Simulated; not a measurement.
Formation energies at 0 K from DFT-PBE with PAW potentials, against the elements in the same set-up, with no fitted corrections:

| phase | ΔH_f (eV/atom) |
|---|---|
| NiGe, Pnma (Ni on 4c, Ge on 4c) | -0.304 |
| Ni5Ge3, C2/c (Pearson symbol mS32) | -0.307 |
| Ni3Ge, Cu3Au type | -0.284 |

Problem. Is Ni3Ge, Cu3Au type stable against these phases and the elements?

Solution. The lowest competing mixture is 0.67 Ni5Ge3 + 0.33 Ni (fractions of atoms) at -0.205 eV/atom, so it lies 79 meV/atom below it and is stable within this set. The full set behind this holds at least three quarters of the ordered compounds of these elements in the selection from the Crystallography Open Database that was checked; others could change the result.

Standing as an ambient phase not checked: Ni3Ge, Cu3Au type; Ni5Ge3, C2/c (Pearson symbol mS32). All cells were relaxed under the symmetry of their starts (and spin orders); stability against distortions was not tested throughout. Rows with no word on spin ran without spin polarisation. Scalar-relativistic: spin–orbit coupling is off unless named, which matters more the heavier the elements.

Potentials: the earlier of the program's two PAW sets.

Formation energies count from the lowest solids of the elements computed at the same level, not from gases.
